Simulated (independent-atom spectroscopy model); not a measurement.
Ca₃WO₆: neutron scattering length density

Material: Ca₃WO₆, density 4.967 g/cm³ (from a DFT-relaxed cell). Calculated from tabulated bound coherent scattering lengths (real part) and cross sections, with absorption scaled as 1/v; nuclear scattering only.

Wavelength 10 Å.

```
Scattering length density                                : 4.01 × 10⁻⁶ Å⁻²
Critical q                                               : 0.0142 Å⁻¹
Absorption coefficient                                   : 0.814 cm⁻¹
Incoherent coefficient                                   : 0.0133 cm⁻¹
N × coherent cross section (no crystal structure)        : 0.274 cm⁻¹
1/e length, absorption and incoherent                    : 12.1 mm
X-ray scattering length density at Cu Kα (rₑNΣf₁, Henke) : 37.6 × 10⁻⁶ Å⁻²
```
